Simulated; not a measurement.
Task: Each is relaxed and computed with DFT-LDA with PAW potentials. Which is the only one with a gap?
A. TiSi, CsCl type
B. Ti3AlC, anti-perovskite
C. TiGe2, Fddd (Ti on 8b, Ge on 16f)
D. TiO2, anatase

Result: D, TiO2, anatase. TiO2: gap 2.08 eV (indirect); TiSi: metal; TiGe2: metal; Ti3AlC: metal. Constructed cells (a structure type filled with these elements, in neither database checked): TiSi, CsCl type. Standing as an ambient phase not checked: TiGe2, Fddd (Ti on 8b, Ge on 16f); Ti3AlC, anti-perovskite. Unstable at this level: TiSi, CsCl type. All cells were relaxed under the symmetry of their starts (and spin orders); stability against distortions was not tested throughout. Rows with no word on spin ran without spin polarisation. Scalar-relativistic: spin–orbit coupling is off unless named, which matters more the heavier the elements.

Potentials: the later of the program's two PAW sets.
